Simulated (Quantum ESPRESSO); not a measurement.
**Band energies of CdI$_{2}$**

```xyz
6
Lattice="4.2413 0.0000 0.0000 -2.1207 3.6731 0.0000 0.0000 0.0000 13.6396" Properties=species:S:1:pos:R:3 pbc="T T T"
Cd     0.0000     2.4487     6.8196
Cd     2.1207     1.2244    13.6394
I      0.0000     0.0000     8.5493
I      0.0000     0.0000     1.7295
I      2.1207     1.2244     5.0907
I      0.0000     2.4487    11.9105
```

PBEsol (pw.x of Quantum ESPRESSO, ONCV potentials, no spin-orbit coupling); path ΓMKΓALHA,LM,KH; energies in eV from the valence-band maximum.

```csv
k (1/Å),point,band 30,band 31,band 32,band 33,band 34,band 35,band 36,band 37
0.00,Γ,-0.19,-0.19,-0.15,-0.02,-0.02,2.29,3.55,4.29
0.43,,-1.02,-0.88,-0.34,-0.13,-0.04,2.93,3.27,4.85
0.86,M,-1.32,-0.71,-0.51,-0.29,-0.14,2.09,2.49,4.71
1.35,K,-2.04,-1.20,-0.77,-0.77,-0.28,3.00,3.00,5.34
1.55,,-1.59,-1.29,-0.69,-0.55,-0.36,2.88,3.09,5.29
1.94,,-0.80,-0.50,-0.44,-0.41,-0.07,3.24,3.36,5.43
2.34,Γ,-0.19,-0.19,-0.15,-0.02,-0.02,2.29,3.55,4.29
2.34,A,-0.41,-0.08,-0.08,-0.08,-0.08,2.97,2.97,4.35
2.68,,-0.85,-0.43,-0.43,-0.13,-0.13,3.24,3.24,5.14
3.02,,-1.37,-0.55,-0.55,-0.28,-0.28,2.51,2.51,4.90
3.19,L,-1.45,-0.63,-0.63,-0.31,-0.31,2.38,2.38,4.82
3.52,,-1.85,-0.88,-0.88,-0.49,-0.49,2.87,2.87,5.70
3.69,H,-2.23,-0.69,-0.69,-0.69,-0.69,2.91,2.91,5.92
3.83,,-1.96,-0.92,-0.92,-0.47,-0.47,2.93,2.93,5.71
4.11,,-1.19,-0.94,-0.94,-0.20,-0.20,3.14,3.14,5.50
4.53,,-0.50,-0.25,-0.25,-0.09,-0.09,3.13,3.13,4.63
4.67,A,-0.41,-0.08,-0.08,-0.08,-0.08,2.97,2.97,4.35
4.67,L,-1.45,-0.63,-0.63,-0.31,-0.31,2.38,2.38,4.82
4.90,M,-1.32,-0.71,-0.51,-0.29,-0.14,2.09,2.49,4.71
4.90,K,-2.04,-1.20,-0.77,-0.77,-0.28,3.00,3.00,5.34
5.13,H,-2.23,-0.69,-0.69,-0.69,-0.69,2.91,2.91,5.92
```

The PBEsol gap is indirect, 2.09 eV, from 25 % of the way from Γ to M to M; the smallest direct gap is 2.23 eV. Another valence extremum on the path lies within 0.02 eV, too close to call.

Spin-orbit coupling is left out, which matters for elements this heavy: edges can move by tenths of an eV.

Geometry relaxed with PBE+D3(BJ).

This is not the ordinary phase of the substance.
